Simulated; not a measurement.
Ti3C2O2:
```
CELL_PARAMETERS angstrom
      3.03635     0.00000     0.00000
     -1.51817     2.62955     0.00000
      0.00000     0.00000    40.00000
ATOMIC_POSITIONS crystal
  O  0.00000 0.00000 0.41307
  Ti 0.33333 0.66667 0.43571
  C  0.66667 0.33333 0.46859
  Ti 0.00000 0.00000 0.50000
  C  0.33333 0.66667 0.53141
  Ti 0.66667 0.33333 0.56429
  O  0.00000 0.00000 0.58693
```
Free-standing layer in the xy plane with vacuum along z and no interaction between images.

In-plane strain on the PBE-relaxed layer, atoms relaxed; the unnamed program at the PBE level (PAW). Strained cells keep their symmetry and size, so buckling under compression is not allowed; words on stability below refer to the unstrained layer.

```json
[
 {"strain x / y (%)": "-4 / -4", "ΔE (meV/atom)": "59.0", "tension xx (N/m)": "-22.45", "tension yy (N/m)": "-22.45", "thickness (Å)": "7.16", "work function (eV)": "6.26"},
 {"strain x / y (%)": "-2 / -2", "ΔE (meV/atom)": "14.2", "tension xx (N/m)": "-10.35", "tension yy (N/m)": "-10.35", "thickness (Å)": "7.06", "work function (eV)": "6.07"},
 {"strain x / y (%)": "-1 / 0", "ΔE (meV/atom)": "[?]", "tension xx (N/m)": "[?]", "tension yy (N/m)": "[?]", "thickness (Å)": "[?]", "work function (eV)": "[?]"},
 {"strain x / y (%)": "0 / 0", "ΔE (meV/atom)": "0.0", "tension xx (N/m)": "0.00", "tension yy (N/m)": "0.00", "thickness (Å)": "6.95", "work function (eV)": "5.91"},
 {"strain x / y (%)": "1 / 0", "ΔE (meV/atom)": "[?]", "tension xx (N/m)": "[?]", "tension yy (N/m)": "[?]", "thickness (Å)": "[?]", "work function (eV)": "[?]"},
 {"strain x / y (%)": "2 / 2", "ΔE (meV/atom)": "13.3", "tension xx (N/m)": "9.00", "tension yy (N/m)": "9.00", "thickness (Å)": "6.86", "work function (eV)": "5.69"},
 {"strain x / y (%)": "4 / 4", "ΔE (meV/atom)": "51.1", "tension xx (N/m)": "16.52", "tension yy (N/m)": "16.52", "thickness (Å)": "6.76", "work function (eV)": "5.50"}
]
```

Complete the blanks.


- 1 / 0, ΔE (meV/atom): 1.3
- 1 / 0, tension xx (N/m): 3.65
- 1 / 0, tension yy (N/m): 1.02
- 1 / 0, thickness (Å): 6.93
- 1 / 0, work function (eV): 5.85
- -1 / 0, ΔE (meV/atom): 1.4
- -1 / 0, tension xx (N/m): -3.84
- -1 / 0, tension yy (N/m): -1.07
- -1 / 0, thickness (Å): 6.98
- -1 / 0, work function (eV): 5.95

Space group P-3m1 (M3X2T2 MXene-type). The layer was typed in or built on a layer type; whether it exists free-standing was not checked. Symmetry was held in the PBE relaxation; whether a distortion lowers the energy is not shown. No spin polarisation was allowed.

Potentials: the later of the program's two PAW sets.
